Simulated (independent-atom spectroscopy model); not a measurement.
Simulated survey. Each area is atoms × Dirac-Hartree-Slater cross section × dipole angular factor (unpolarised light) × TPP-2M mean free path, with flat transmission and tabulated elemental binding energies, so there are no chemical shifts. The TPP-2M gap parameter is set to 0, which shortens the paths if the solid is an insulator. The tabulated P 2p energy lies about 5 eV above that of elemental phosphorus, near the values of phosphates. At this photon energy non-dipole terms are ignored and TPP-2M is extrapolated. Listed are full shells bound by more than 14 eV, with kinetic energy above 150 eV and area above 1 % of the strongest (a doublet is listed only if both partners pass the cuts on binding and kinetic energy, and then whole if its stronger partner passes 1 %); Auger lines and the 2s levels of N, O and F are left out, and shallow levels are bands in real solids. Conditions: photon energy 2984.3 eV, 54.7° between source and analyser; density 7.668 g/cm³.

Task: Which composition gives this spectrum?

```
binding energy (eV)  relative intensity
               47.2                 2.0
               66.2                14.8
               68.0                 7.8
               82.3                 1.6
              110.8                14.2
              135.3                 1.5
              136.2                0.77
              189.3                 4.4
              638.7                 9.5
              649.9                 5.0
              769.1                 8.7
              852.7               100.0
              870.0                52.4
             1008.6                69.8
             2145.5                29.7
```

In this model the signal per atom, relative to the largest, is 0.635 for the peak at 638.7, 1.00 for the peak at 852.7, 0.990 for the peak at 2145.5.

A. Mn₃Ni₂₀P₆
B. MnNiP
C. Mn₃NiP₂
D. MnNiP₂

Result: A. Assignments: 47.2 Mn 3p, 66.2 Ni 3p3/2, 68.0 Ni 3p1/2, 82.3 Mn 3s, 110.8 Ni 3s, 135.3 P 2p3/2, 136.2 P 2p1/2, 189.3 P 2s, 638.7 Mn 2p3/2, 649.9 Mn 2p1/2, 769.1 Mn 2s, 852.7 Ni 2p3/2, 870.0 Ni 2p1/2, 1008.6 Ni 2s, 2145.5 P 1s. Intensity over signal per atom gives Mn 9.5/0.635 ≈ 15, Ni 100.0/1.00 ≈ 100, P 29.7/0.990 ≈ 30, in the ratio 3 : 20 : 6.
